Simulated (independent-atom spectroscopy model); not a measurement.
Calculated: angle-resolved photoelectron peak ratio of a uniform film on a substrate, with effective attenuation lengths from TPP-2M inelastic mean free paths (nominal band gaps) corrected for elastic scattering by the single-scattering albedo, Dirac-Hartree-Slater cross sections, magic-angle geometry in the dipole approximation. Angles are from the surface normal. Film La (5.51 g/cm³) on Si (2.33 g/cm³), photon energy 1486.7 eV, peaks La 3d5/2 (film) and Si 2s (substrate).

Attenuation lengths: 1.23 nm for the film peak in the film, 2.20 nm for the substrate peak in the film and 2.75 nm in the substrate.

**Question.** The model is R = R∞·[1 − exp(−d/(L_f cos θ))]/exp(−d/(L_s cos θ)), with L_f and L_s the lengths of the film and substrate peaks in the film, and R∞ = 6.153 the ratio of the two bulk signals. How thick is the film?

```
emission angle (°)  film/substrate ratio
                 0                  10.7
                10                  10.9
                20                  11.6
                30                  12.9
                40                  15.2
                45                  17.1
                50                  19.7
                55                  23.6
```

**Answer.** d = 1.8 nm. At normal emission 1 − exp(−d/L_f) = 0.768 and exp(−d/L_s) = 0.442, which gives R ≈ 10.7.
